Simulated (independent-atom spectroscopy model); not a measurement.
**Angle-resolved photoemission from 3.2 nm CeO₂ on SrTiO₃**

Simulated: angle-resolved photoelectron peak ratio of a uniform film on a substrate, with effective attenuation lengths from TPP-2M inelastic mean free paths (nominal band gaps) corrected for elastic scattering by the single-scattering albedo, Dirac-Hartree-Slater cross sections, magic-angle geometry in the dipole approximation. Angles are from the surface normal. Film CeO₂ (6.8 g/cm³) on SrTiO₃ (5.12 g/cm³), photon energy 1253.6 eV, peaks Ce 3d5/2 (film) and Ti 2p3/2 (substrate).

Attenuation lengths: 0.685 nm for the film peak in the film, 1.22 nm for the substrate peak in the film and 1.37 nm in the substrate.

The ratio is R = R∞·[1 − exp(−d/(L_f cos θ))]/exp(−d/(L_s cos θ)), with L_f and L_s the first two lengths and R∞ = 3.940 the ratio of the bulk signals, which holds the third.

```csv
emission angle (°),film/substrate ratio
0,54.3
10,56.6
20,64.5
30,82.1
40,122
45,163
50,237
```
